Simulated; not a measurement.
C:
```
CELL_PARAMETERS angstrom
      3.62227     0.00000     0.00000
      0.00000     3.62227     0.00000
      0.00000     0.00000    29.00000
ATOMIC_POSITIONS crystal
  C  0.00000 0.00000 0.50000
  C  0.50000 0.50000 0.50000
  C  0.12981 0.62981 0.52085
  C  0.87019 0.37019 0.52085
  C  0.62981 0.87019 0.47915
  C  0.37019 0.12981 0.47915
```
The layer is periodic in x and y and isolated along z.

Relaxed with r²SCAN+D4. r²SCAN+D4 in a plane-wave PAW code gives a gap of 2.40 eV.

**Question.** What gap does HSE06 give on the same cell (PAW)?

**Answer.** 3.30 eV, 0.90 eV more. The hybrid was solved on a coarser mesh and at special points; its gap is the smallest among all of these.

```
k  v1 r²SCAN+D4  c1 r²SCAN+D4    v1 HSE06    c1 HSE06
-  ------------  ------------  ----------  ----------
Γ         -0.06          2.81       -0.06        3.77
M         -0.30          4.56  (withheld)  (withheld)
X         -0.51          3.54  (withheld)  (withheld)
```

**Question.** Top valence (v1) and lowest conduction level (c1) in eV from each method's valence maximum (which need not be a listed point): supply the withheld HSE06 values.

**Answer.** 
- M, v1 HSE06: -0.37
- M, c1 HSE06: 5.54
- X, v1 HSE06: -0.49
- X, c1 HSE06: 4.44

Cost on shared cores: the r²SCAN+D4 run (SCF on a 10×10×1 mesh, then bands and DOS) very roughly 5 core-minutes, the HSE06 run (SCF on 6×6×1, then a few points) around 12 core-minutes (rough); the tasks are unlike.

Space group P-42_1m (buckled pentagonal (penta-graphene)-type). The layer was typed in or built on a layer type; whether it exists free-standing was not checked. The r²SCAN+D4 relaxation kept the symmetry of its start; whether a distortion lowers the energy is not shown.

Potentials: the later of the program's two PAW sets.
